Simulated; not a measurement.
# Al$_{2}$Au: stiffness from a series of strains

```xyz
3
Lattice="0.0000 3.0000 3.0000 3.0000 0.0000 3.0000 3.0000 3.0000 0.0000" Properties=species:S:1:pos:R:3 pbc="T T T"
Al    1.5000    1.5000    1.5000
Al    4.5000    4.5000    4.5000
Au    0.0000    0.0000    0.0000
```

Atoms are numbered in the order listed.

The geometry is COD entry 9008999, unchecked; take it as a test cell.

No spin–orbit coupling, which matters for the heavy atoms here.

Theory: DFT, LDA, all-electron LAPW, scalar-relativistic.

Numerical set-up: a Γ-centred 11×11×11 k mesh, Fermi–Dirac smearing of 0.05 eV, basis error target 0.5 meV/atom, no spin polarisation.

The strain is applied along the Cartesian axes of the cell as listed (the other components stay zero). Fractional coordinates are held (clamped ions).

σ is the change of stress from the unstrained cell, whose pressure is -2.52 GPa (positive in compression); in σ tension is positive, so slopes are stress–strain coefficients at that pressure. In a metal the k mesh adds noise.

Only quantities that a quadratic follows smoothly over the whole series are listed; rougher ones are left out.

```
εxx = εyy  σzz (GPa)  σxx (GPa)
  -0.0200      -4.13      -5.21
   0.0000       0.00       0.00
   0.0100       1.71       2.23
   0.0200       3.19       4.24
```

(1) Fit the series and read off the stiffness at zero strain.

(2) One run, at εxx = εyy = -0.0100, is withheld. Predict its row.

Answers

(1) Least-squares fits y = p0 + p1 x + p2 x² to the rows give σzz (GPa): p1 = 183, p2 = -1200; σxx (GPa): p1 = 236, p2 = -1200. So 2 C12 = 183 GPa and C11 + C12 = 236 GPa.

(2) The fits give -1.95, -2.49; the run gave -1.94, -2.47.

Timing: 5 timed runs behind this (inputs of 3 atoms) took 53 s to 1.7 min of wall time each (median 98 s), on one thread of Arm Neoverse V1 or Arm Neoverse V2. Launch command: `dft run input.yaml --threads 1 --pin off --max-ram 4096MiB --backend cpu --events-out ev --progress --plain --runs-dir out`. The hosts were shared, so the times are rough. The program was a development build.
